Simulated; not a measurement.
**Data sheet: KNbO$_{3}$ (DFT)**

KNbO₃:
Space group P4mm (No. 99); a = 3.9926 Å, b = 3.9926 Å, c = 4.2230 Å, α = 90.00°, β = 90.00°, γ = 90.00°

```csv
atom,site,symmetry,x,y,z
Nb,1b,4mm,0.5000,0.5000,0.4910
O,1b,4mm,0.5000,0.5000,0.0568
K,1a,4mm,0.0000,0.0000,0.0086
O,2c,2mm.,0.0000,0.5000,0.5428
```

Space group P4mm (No. 99); conventional cell a = b = 3.9926 Å, c = 4.2230 Å, α = β = γ = 90.00°.

Method: plane-wave PAW PBE. Structure relaxed to zero pressure with the same functional. Other levels are named where they apply.

Cell and energy:

```yaml
volume_per_atom: 13.46 Å³
density: 4.44 g/cm³
Formation energy from the elements (no fitted shifts): -242 kJ/mol of atoms
```

Electronic structure:

```yaml
band_gap: 1.60 eV (indirect)
valence_band_maximum: at A
conduction_band_minimum: at Γ
smallest_direct_gap_on_the_standard_path: 2.48 eV
electron_effective_mass: 0.28, 0.28, 11 mₑ (principal values)
Electron effective mass with spin–orbit coupling: 0.29, 0.29, 11 mₑ (principal values)
HSE06 gap on the PBE cell: 2.88 eV
Gap with spin–orbit coupling: 1.59 eV
```

Dielectric response:

```yaml
Electronic dielectric constant ε∞ (DFPT): 5.83 (xx = yy), 4.36 (zz)
Born charges (a third of the trace): Nb +7.87, O -3.31 to -2.42, K +1.17 e
Largest static χ(2) component: 29 pm/V
```

Phonons:

```yaml
Highest zone-centre frequency (without LO–TO term): 19.30 THz
zone_centre_stability: unstable, softest mode 119i cm⁻¹
dynamical_stability_on_the_path: unstable, down to 121i cm⁻¹
```

Charges:

```yaml
bader_charges: Nb +2.71, O -1.20 to -1.14, K +0.83 e
```

This is a known high-temperature phase of the composition, computed here at zero pressure and temperature. The PBE relaxation kept the symmetry of its start. The run is not spin-polarised. The references are the lowest solids computed at this level, not always the standard phases (solids in place of the gases). Spin–orbit coupling is left out wherever it is not named.

Potentials: the later of the program's two PAW sets.
